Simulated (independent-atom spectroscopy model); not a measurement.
**Electron backscattering and penetration of Sr₄Cl₆O**

Material: Sr₄Cl₆O, density 3.399 g/cm³ (from a DFT-relaxed cell). Simulated by single-scattering Monte Carlo in a thick homogeneous target (6000 tracks per energy, so values carry statistical noise): Dirac partial-wave elastic cross sections of free atoms and continuous slowing down by the Joy-Luo formula, without straggling or secondary electrons. Tracks are followed down to 3 % of the beam energy or 100 eV, whichever is larger.

Beam tilt 30° from the normal.

| beam (keV) | backscatter coefficient | mean exit energy / beam energy | depth holding 99 % of tracks (nm) | median deposition depth (nm) | radius holding 90 % of exits (nm) |
| --- | --- | --- | --- | --- | --- |
| 2 | 0.34 | 0.69 | 71 | 20 | 37 |
| 3 | 0.32 | 0.69 | 130 | 37 | 71 |
| 10 | 0.33 | 0.69 | 840 | 250 | 510 |

Run: 0.43 s of CPU time on 1 thread of Intel(R) Xeon(R) Processor @ 2.60GHz (shared host), peak memory 0.87 GiB.
